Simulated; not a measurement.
## Computed scan of one atom of the cell: Mg2Si (antifluorite type, space group Fm-3m)

Relaxed Mg2Si (antifluorite type, space group Fm-3m):

```
Mg2Si
1.0
    0.00000     3.16984     3.16984
    3.16984     0.00000     3.16984
    3.16984     3.16984     0.00000
Si Mg
1 2
Cartesian
  0.00000   0.00000   0.00000
  1.58492   1.58492   1.58492
  4.75476   4.75476   4.75476
```

In this cell atom 1 (Si, nearest neighbour Mg at 2.745 Å; its periodic images, 4.5 Å or more away, move with it) is moved by s along Cartesian [110], unit vector (0.707, 0.707, 0.000); all other atoms and the cell stay fixed.

Calculation: r2SCAN (plane waves to 500 eV, PAW, scalar-relativistic). k mesh 7×7×7 (Γ-centred), Fermi-Dirac smearing 0.05 eV. The energy includes the smearing's −TS. Stress and pressure are positive under compression. F∥ is the force on the atom along that direction. Mg2Si was relaxed with its symmetry unable to fall. The PAW data are the program's earlier set. ΔE is measured from the undisplaced structure.

```
s (Å)   ΔE (meV/cell)  F∥ (eV/Å)  P (GPa)
------  -------------  ---------  -------
-0.550            945      3.930     6.22
-0.440            573      2.869     3.94
-0.330            307      1.980     2.20
-0.220            132      1.234     0.97
-0.110             32      0.590     0.24
0.000               0      0.000     0.00
0.110              32     -0.590     0.24
0.220             132     -1.234     0.97
0.330             307     -1.980     2.20
0.440             573     -2.869     3.94
0.550             945     -3.930     6.22
```

Derived quantities:

```
Item                                                                                                                                                 Result
--------------------------------------------------------  -------------------------------------------------------------------------------------------------
Energy at s = 0.550 Å                                                                                                                          945 meV/cell
Force along the line at s = -0.550 Å                                                                                                              3.93 eV/Å
Symmetry of the curve                                                                                                         even: the same for both signs
Shape of the curve                                                                           a single well with its minimum at or next to zero displacement
Force constant k = d²E/ds² at s = 0 (finite differences)                                                                                         5.28 eV/Å²
Harmonic estimate at the end of the scan                  ½ks² = 799 meV/cell against the computed 945 meV/cell, so the well is stiffer than harmonic there
```

(A displaced cell: forces are minus the slopes of the energy, force constants its curvatures, and phonons follow from these.)
